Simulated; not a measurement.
Relaxed-ion elastic tensor of NbN in space group P-6m2 (No. 187; Nb on 1f, N on 1c) in GPa (Voigt order), plane-wave PAW PBEsol; density 8.33 g/cm³, 10.66 Å³ per atom.

```tsv
	1	2	3	4	5	6
1	604	218	148	0.0	0.0	0.0
2	218	604	148	0.0	0.0	0.0
3	148	148	808	0.0	0.0	0.0
4	0.0	0.0	0.0	232	0.0	0.0
5	0.0	0.0	0.0	0.0	232	0.0
6	0.0	0.0	0.0	0.0	0.0	193
```

**Question.** Is the crystal mechanically stable?

**Answer.** Yes: the smallest eigenvalue of C is 193 GPa.

**Question.** Work out the Voigt, Reuss and Hill averages.

**Answer.** K_V = 338, K_R = 336, K_H = 337; G_V = 231, G_R = 224, G_H = 228 GPa.

**Question.** Give Young's modulus, Poisson's ratio, Pugh's ratio and the universal anisotropy index.

**Answer.** E = 9KG/(3K + G) = 558 GPa; ν = 0.22; K/G = 1.48 (brittle by the Pugh limit of 1.75); A_U = 5G_V/G_R + K_V/K_R − 6 = 0.16.

**Question.** Estimate the sound speeds and the Debye temperature.

**Answer.** v_l = √((K + 4G/3)/ρ) = 8770 m/s, v_t = √(G/ρ) = 5230 m/s, mean 5790 m/s; Θ = (h/k)(3n/4πV)^(1/3) v_m = 783 K.

**Question.** How much does each axis shrink under pressure?

**Answer.** Linear compressibilities β_i = Σ_j S_ij (j = 1 to 3): x 1.1, y 1.1, z 0.85 per TPa.

The first step of the workflow began from a Materials Project structure, measured or hypothetical; the Crystallography Open Database files this formula in space group No. 187, but the cells were not matched. It is not the phase usual at ambient conditions (space group No. 225). The PBEsol relaxation kept the symmetry of its start; its stability against distortions is not shown here. The run is not spin-polarised. As this level gives no gap, shear constants depend on the k-mesh and smearing (Fermi–Dirac, 0.1 eV here).

Potentials: the later of the program's two PAW sets.
